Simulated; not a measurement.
## Property card for HfO2

HfO2:
```xyz
24
Lattice="5.0457 0.0000 0.0000 0.0000 9.9815 0.0000 0.0000 0.0000 5.2179" Properties=species:S:1:pos:R:3 pbc="T T T"
Hf     3.8055     1.1508     2.4227
Hf     1.2402     8.8306     2.7952
Hf     3.7630     8.8306     5.0316
Hf     1.2827     1.1508     0.1863
Hf     1.2827     3.8399     2.7952
Hf     3.7630     6.1416     2.4227
Hf     1.2402     6.1416     0.1863
Hf     3.8055     3.8399     5.0316
O      5.0329     4.7589     1.3650
O      0.0128     5.2225     3.8529
O      2.5356     5.2225     3.9739
O      2.5101     4.7589     1.2440
O      2.5101     0.2318     3.8529
O      2.5356     9.7497     1.3650
O      0.0128     9.7497     1.2440
O      5.0329     0.2318     3.9739
O      3.1674     2.8980     3.2610
O      1.8783     7.0835     1.9569
O      4.4011     7.0835     0.6520
O      0.6446     2.8980     4.5659
O      0.6446     2.0927     1.9569
O      4.4011     7.8888     3.2610
O      1.8783     7.8888     4.5659
O      3.1674     2.0927     0.6520
```

Space group Pbca (No. 61); conventional cell a = 5.046 Å, b = 9.981 Å, c = 5.218 Å, α = 90.00°, β = 90.00°, γ = 90.00°.

Method: the unnamed program at the PBEsol level (PAW). Geometry: relaxed at this level of theory. Other levels are named where they apply.

### Cell and energy

| Quantity | Value |
|---|---|
| Volume per atom | 10.95 Å³ |
| Density | 10.64 g/cm³ |
| Formation energy from the elements (no fitted shifts) | -3.51 eV/atom |

### Electronic structure

| Item | Value |
|---|---|
| Band gap | 4.23 eV (indirect) |
| Valence-band maximum | at Γ |
| Conduction-band minimum | off the standard path, at k = (0.354, 0.000, 0.198) in fractions of the reciprocal vectors |
| Smallest direct gap on the standard path | 4.38 eV |
| Electron effective mass | 0.93, 0.93, 2.1 mₑ (principal values) |
| Hole effective mass | 1.4 along x, 5.8 along y, 1.8 along z (mₑ) |

### Mechanics

| Item | Value |
|---|---|
| Bulk modulus (Birch–Murnaghan fit) | 226 GPa |
| Pressure derivative B′ | 3.1 |
| Elastic constants (relaxed ions, GPa) | C11 = 387, C22 = 373, C33 = 451, C12 = 134, C13 = 140, C23 = 172, C44 = 135, C55 = 104, C66 = 99.6 |
| Mechanical stability | stable (all eigenvalues of C positive) |
| Hill bulk and shear moduli | 233 and 117 GPa |
| Young's modulus | 302 GPa |
| Poisson's ratio | 0.28 |
| Debye temperature from the elastic constants | 496 K |

### Dielectric response

| Item | Result |
|---|---|
| Electronic dielectric constant ε∞ (DFPT) | 5.03 (xx), 5.29 (yy), 5.17 (zz) |
| Static dielectric constant ε0 (ions relaxed, cell fixed) | 19.4 (xx), 24.6 (yy), 20.3 (zz) |
| Born charges (a third of the trace) | Hf +5.24, O -2.65 to -2.59 e |

### Phonons

| Property | Value |
|---|---|
| Highest zone-centre frequency (without LO–TO term) | 769 cm^-1 |
| Zone-centre stability | no imaginary mode at Γ |

The first step of the workflow began from a Materials Project structure, measured or hypothetical; the Crystallography Open Database files this formula in space group No. 61, but the cells were not matched. It is not the phase usual at ambient conditions (space group No. 14, 29). The cell was relaxed with PBEsol under the symmetry of its start. No spin polarisation was allowed. The references are the lowest solids computed at this level, not always the standard phases (solids in place of the gases). Spin–orbit coupling is left out wherever it is not named.

Potentials: the later of the program's two PAW sets.
